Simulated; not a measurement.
A starting guess for WS2:

```xyz
6
Lattice="6.4354 1.6150 0.0000 -6.4354 1.6150 0.0000 -2.2182 0.0000 5.2615" Properties=species:S:1:pos:R:3 pbc="T T T"
S     -5.7018     1.6150     2.5096
S     -0.9009     1.6150     4.9618
S     -1.3173     1.6150     0.2998
S      3.4836     1.6150     2.7519
W      1.4834     1.6150     4.3637
W     -3.7016     1.6150     0.8978
```

Spin-polarised; directions of the starting spins, atom by atom: 0 0 0 0 ↑ ↑.

Q: What pressure and largest force component does plane-wave PAW PBE+D3(BJ) find here?

A: -4.8 GPa and 3.30 eV/Å.

Q: Cell and atoms are relaxed under the start's symmetry. What changes?

A: The volume shrinks by 3.7 % and the energy changes by -156 meV/atom; space group C2/m. Structure at the end of this first relaxation, on a coarse k-mesh:
```xyz
6
Lattice="6.5596 1.6022 -0.2926 -6.5596 1.6022 0.2926 -2.5002 0.0000 5.1201" Properties=species:S:1:pos:R:3 pbc="T T T"
S     -5.9084     1.6022     2.5501
S     -0.9766     1.6022     4.6462
S     -1.5236     1.6022     0.4739
S      3.4083     1.6022     2.5701
W      1.3448     1.6022     3.9867
W     -3.8449     1.6022     1.1334
```

The start of the workflow was typed in or built on a structure type; neither database checked (COD, Materials Project) lists it. It is not the phase usual at ambient conditions (space group No. 194). The PBE+D3(BJ) relaxation kept the symmetry of its start; whether a distortion lowers the energy is not shown. The workflow began spin-polarised and lost its moments. Spin–orbit coupling is left out wherever it is not named.

Potentials: the later of the program's two PAW sets.
